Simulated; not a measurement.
Crystals of one structure type (bcc (W type)), relaxed and computed with PBEsol in a plane-wave PAW code.

```csv
crystal,a (Å),spin order and moments (μB)
Li,3.434,not spin-polarised
Na,4.171,not spin-polarised
K,5.213,not spin-polarised
V,2.958,moments vanished
Fe,?,?
Mo,3.129,not spin-polarised
Ta,3.281,not spin-polarised
W,3.155,not spin-polarised
```

Some entries are withheld; supply them.


- Fe, a (Å): 2.785
- Fe, spin order and moments (μB): ferromagnetic; net 2.08 per atom; largest site about 2.1

Spin orders computed, not proven ground states: Fe, bcc (W type) ferromagnetic. Began spin-polarised and lost the moments: V, bcc (W type). All cells were relaxed under the symmetry of their starts (and spin orders); stability against distortions was not tested throughout. Rows with no word on spin ran without spin polarisation. Spin–orbit coupling is left out wherever it is not named.

Potentials: the earlier of the program's two PAW sets. The files were generated under PBE; for other functionals the program regenerates the frozen cores, and for LDA and PBEsol the local potential too.
